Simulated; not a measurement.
Values for one crystal, relaxed and computed with PBEsol (plane waves, PAW); other levels are named.

| Item | Value |
|---|---|
| Volume per atom | 15.59 Å³ |
| Band gap | 0.19 eV (direct) |
| Hill bulk and shear moduli | 163 and 24.3 GPa |
| Highest zone-centre frequency (without LO–TO term) | 559 cm^-1 |
| Valence-band maximum | at W |
| Conduction-band minimum | at W (6 equivalent valleys) |
| Hole effective mass | 0.70, 0.70, 9.8 mₑ (principal values) |

**Question.** Which of these materials gives this?
A) B4C, Cm (Pearson symbol mS30)
B) SiCO4, I-4 (Si on 2a, C on 2c, O on 8g)
C) BP, zinc blende
D) HfC, zinc blende

**Answer.** D, HfC, zinc blende

Space group F-43m (zinc blende). The start of the workflow was typed in or built on a structure type; neither database checked (COD, Materials Project) lists it. It is not the phase usual at ambient conditions (space group No. 225). The cell was relaxed with PBEsol under the symmetry of its start; its stability against distortions is not shown here. The run is not spin-polarised. Spin–orbit coupling is left out wherever it is not named.

Potentials: the earlier of the program's two PAW sets. The files were generated under PBE; for other functionals the program regenerates the frozen cores, and for LDA and PBEsol the local potential too.
